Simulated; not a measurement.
Question: SiB2Mo5 in space group I4/mcm (No. 140; Si on 4a, B on 8h, Mo on 4c, Mo on 16l) is relaxed with DFT-PBEsol with PAW potentials. What lattice parameters of the conventional cell result?

Answer: a = 5.999 Å, c = 11.017 Å.

Question: Give the free coordinates with the occupied sites.

Answer: In one choice of origin and axes:

```json
[
 {"atom": "Si", "site": "4a", "symmetry": "422", "x": "0.0000", "y": "0.0000", "z": "0.2500"},
 {"atom": "B", "site": "8h", "symmetry": "m.2m", "x": "0.3783", "y": "0.1217", "z": "0.0000"},
 {"atom": "Mo", "site": "4c", "symmetry": "4/m..", "x": "0.0000", "y": "0.0000", "z": "0.0000"},
 {"atom": "Mo", "site": "16l", "symmetry": "..m", "x": "0.1640", "y": "0.3360", "z": "0.1394"}
]
```

Question: Is it a metal or does it have a gap at this level?

Answer: No gap at this level.

The workflow started from a Materials Project entry (that database holds measured and hypothetical structures alike); the Crystallography Open Database files this formula in space group No. 140, but the cells were not matched. Its standing as an ambient phase is unchecked. The PBEsol relaxation kept the symmetry of its start; whether a distortion lowers the energy is not shown. No spin polarisation was allowed. Spin–orbit coupling is left out wherever it is not named.

Potentials: the later of the program's two PAW sets.
